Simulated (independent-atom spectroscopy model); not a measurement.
Calculated: angle-resolved photoelectron peak ratio of a uniform film on a substrate, with effective attenuation lengths from TPP-2M inelastic mean free paths (nominal band gaps) corrected for elastic scattering by the single-scattering albedo, Dirac-Hartree-Slater cross sections, magic-angle geometry in the dipole approximation. Angles are from the surface normal. Film CuO (6.28 g/cm³) on Si (2.33 g/cm³), photon energy 9251.7 eV, peaks Cu 1s (film) and Si 1s (substrate).

Attenuation lengths: 0.556 nm for the film peak in the film, 8.86 nm for the substrate peak in the film and 12.1 nm in the substrate.

Question: The model is R = R∞·[1 − exp(−d/(L_f cos θ))]/exp(−d/(L_s cos θ)), with L_f and L_s the lengths of the film and substrate peaks in the film, and R∞ = 0.5885 the ratio of the two bulk signals. How thick is the film?

| emission angle (°) | film/substrate ratio |
| --- | --- |
| 0 | 2.04 |
| 10 | 2.08 |
| 20 | 2.21 |
| 30 | 2.47 |
| 40 | 2.97 |
| 45 | 3.40 |
| 50 | 4.06 |
| 55 | 5.12 |

Answer: d = 11 nm. At normal emission 1 − exp(−d/L_f) = 1.00 and exp(−d/L_s) = 0.289, which gives R ≈ 2.04.
